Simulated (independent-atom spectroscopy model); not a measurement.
Calculated thin-foil intensities (RBEB ionisation, xraylib yields and rates) for an ideal detector. Only a fixed set of main lines is modelled (Kα, Kβ; from Sc Lℓ, Lη, Lα, Lβ1-4,6,15, Lγ1-3; from Gd Mα and Mβ, which are rough), and Siegbahn partners within 80 eV are merged at their weighted mean. Lines under 0.5 % are left out. Conditions: 100 keV beam, spectrum up to 20 keV.

**Question.** Every element of the compound shows at least one peak. Which elements are present, and in what ratio?

```
energy (keV)  relative intensity
       2.634                 2.5
       2.806                0.76
       2.984                68.1
       3.151                25.8
       3.223                 6.3
       3.335                 3.8
       3.348                 6.2
       3.520                 2.4
       3.606                 1.3
       3.747                 1.1
       3.768               100.0
       3.795                0.76
       4.029                44.9
       4.101                18.3
       4.173                0.79
       4.285                19.9
       4.302                13.3
       4.453                 1.6
       4.572                 6.1
       4.620                 8.8
       4.690                 3.5
       4.829                 3.8
       4.935                 3.0
       5.031                40.1
       5.281                 1.4
       5.489                17.6
       5.497                 2.6
       5.549                0.78
       5.593                 4.0
       5.851                 6.6
       6.327                 2.9
       6.610                 1.6
```

In this model the signal per atom, relative to the largest, is 1.00 for the peak at 2.984, 0.881 for the peak at 3.768, 0.876 for the peak at 4.285, 0.884 for the peak at 5.031.

**Answer.** CsPr₂Ag₃Te₅. Assignments: 2.634 Ag Lℓ, 2.806 Ag Lη, 2.984 Ag Lα1,2, 3.151 Ag Lβ1, 3.223 Ag Lβ3,4, 3.335 Te Lℓ, 3.348 Ag Lβ2,15, 3.520 Ag Lγ1, 3.606 Te Lη, 3.747 Ag Lγ2,3, 3.768 Te Lα1,2, 3.795 Cs Lℓ, 4.029 Te Lβ1, 4.101 Te Lβ3,4, 4.173 Te Lβ6, 4.285 Cs Lα1,2, 4.302 Te Lβ2,15, 4.453 Pr Lℓ, 4.572 Te Lγ1, 4.620 Cs Lβ1, 4.690 Cs Lβ3,4, 4.829 Te Lγ2,3, 4.935 Cs Lβ2,15, 5.031 Pr Lα1,2, 5.281 Cs Lγ1, 5.489 Pr Lβ1, 5.497 Pr Lβ4, 5.549 Cs Lγ2,3, 5.593 Pr Lβ3, 5.851 Pr Lβ2,15, 6.327 Pr Lγ1, 6.610 Pr Lγ2,3. Intensity over signal per atom gives Ag 68.1/1.00 ≈ 68, Te 100.0/0.881 ≈ 110, Cs 19.9/0.876 ≈ 23, Pr 40.1/0.884 ≈ 45, in the ratio 3 : 5 : 1 : 2.
